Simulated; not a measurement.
EuF2 (fluorite, Fm-3m) at seven volumes, r²SCAN (plane waves, PAW), scaled uniformly. One row is withheld.

| V (Å³/atom) | P (GPa) |
|---|---|
| 14.851 | 9.02 |
| 15.341 | ? |
| 15.830 | 2.50 |
| 16.320 | -0.01 |
| 16.810 | -2.12 |
| 17.299 | -3.91 |
| 17.789 | -5.42 |

### Question
Fit the shown pressures and predict the withheld one.

### Answer
P = (3/2)B₀(x^(7/2) − x^(5/2))[1 + (3/4)(B′ − 4)(x − 1)] with x = (V₀/V)^(2/3). Least squares on the six rows gives V₀ = 16.318 Å³/atom, B₀ = 76.8 GPa, B′ = 4.67. At V = 15.341, x = 1.0420 and P = 5.48 GPa. The run itself gave 5.48 GPa.

The workflow started from an entry of the Crystallography Open Database (COD). Whether it is the stable phase at ambient conditions was not checked. Symmetry was held in the r²SCAN relaxation; its stability against distortions is not shown here. The final state is ferromagnetic, the only order run, not a proven ground state. The cell computed holds one magnetic atom, so no antiferromagnetic order was within reach. The 4f shell is in the valence, and the state reached may lie above the lowest one. Other orbital occupations within this spin state were not tried. No Hubbard U is applied, and at the relaxed volume the run gives a metal, whereas real EuF2 is an insulator. Scalar-relativistic: spin–orbit coupling is off unless named, which matters more the heavier the elements.

Potentials: the later of the program's two PAW sets.
